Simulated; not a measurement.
Consider the following.

CdTe:
```xyz
2
Lattice="0.0000 3.3095 3.3095 3.3095 0.0000 3.3095 3.3095 3.3095 0.0000" Properties=species:S:1:pos:R:3 pbc="T T T"
Cd     0.0000     0.0000     0.0000
Te     4.9642     4.9642     4.9642
```

This is the PBE-relaxed structure.

Problem. All from the unnamed program at the PBE level (PAW), unless another level is named. Give the band gap.

Solution. 0.58 eV (direct).

Problem. Predict the formation energy from the elements (no fitted shifts).

Solution. -0.46 eV/atom.

Problem. And the valence-band maximum?

Solution. at Γ.

Space group F-43m (zinc blende). The cell was relaxed with PBE under the symmetry of its start. The references are the lowest solids computed at this level, not always the standard phases. Scalar-relativistic: spin–orbit coupling is off unless named, which matters more the heavier the elements.

Potentials: the earlier of the program's two PAW sets.
